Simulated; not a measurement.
# CuAu-type PaAl

Computed with an electronic-structure code (plane waves, PAW, 420 eV cutoff): PBEsol, scalar-relativistic, collinear spin, Γ-centred 10×10×8 mesh, 0.05 eV Gaussian smearing. The datasets are the program's generated set soft_2.

Space group P4/mmm (No. 123). a = 3.037 Å, b = 3.037 Å, c = 4.487 Å, α = 90.00°, β = 90.00°, γ = 90.00°
| atom | site | symmetry | x | y | z |
| --- | --- | --- | --- | --- | --- |
| Pa | 1a | 4/mmm | 0.0000 | 0.0000 | 0.0000 |
| Al | 1d | 4/mmm | 0.5000 | 0.5000 | 0.5000 |

The start was a prototype's sites filled with these elements, not a measured cell.

Magnetic state: non-magnetic, site spin moments none.

The cell above was scaled in volume, and shape and atoms were relaxed at each volume within its symmetry. Energies are counted from the cell above.

Cell and atoms are those of this level's equilibrium.

```json
{"V (Å³/atom)": "19.863", "ΔE (meV/atom)": "10.14", "P from the stress (GPa)": "3.93"}
{"V (Å³/atom)": "20.277", "ΔE (meV/atom)": "2.43", "P from the stress (GPa)": "1.94"}
{"V (Å³/atom)": "20.691", "ΔE (meV/atom)": "0.00", "P from the stress (GPa)": "0.00"}
{"V (Å³/atom)": "21.104", "ΔE (meV/atom)": "2.37", "P from the stress (GPa)": "-1.81"}
{"V (Å³/atom)": "21.518", "ΔE (meV/atom)": "9.23", "P from the stress (GPa)": "-3.51"}
```

Task: Do the energies and the pressures agree? Compare −ΔE/ΔV between neighbouring points (1 meV/Å³ = 0.1602 GPa) with the mean of their pressures.

Result: 
```
interval (Å³/atom)  −ΔE/ΔV (GPa)  mean P (GPa)
    19.86 to 20.28           3.0           2.9
    20.28 to 20.69           0.9           1.0
    20.69 to 21.10          -0.9          -0.9
    21.10 to 21.52          -2.7          -2.7
```
They differ by 0.05 GPa at most.

Task: What do the two routes give for V0, B0 and B0′?

Result: A third-order Birch–Murnaghan fit of the energies: V0 = 20.69 Å³/atom, B0 = 94 GPa, B0′ = 3.0. A polynomial of P in ln V, with B = −dP/d ln V at P = 0: V0 = 20.69 Å³/atom, B0 = 94 GPa, B0′ = 1.7. The two B0′ disagree, so these points don't fix it: a third derivative leans on the end points, and mesh and smearing noise enter it strongly.

B0·V0 = 93.7 GPa × 20.69 Å³ = 12.10 eV/atom sets the scale: near the minimum ΔE ≈ ½ B0 V0 x², with x = V/V0 − 1, and a pressure of 0.9 GPa squeezes the volume by about 1 %. At the ends of the curve: x = −4.0 % predicts 9.6 meV/atom and the run gives 10.1; x = +4.0 % predicts 9.7 meV/atom and the run gives 9.2. The curve is steeper than the parabola on the compressed side and flatter on the expanded side: the bulk modulus rises with pressure.

These numbers lack spin–orbit coupling. The run wasn't fully tested for a lower electronic state. The starting moments died out; a magnetic state reached from other starts isn't excluded. The run is a metal.

Time and hardware: 5 of the runs behind this (inputs of 2 atoms) took 11 to 15 s of wall time each (median 14 s), on 4 threads (processor not recorded). The program was a development build.
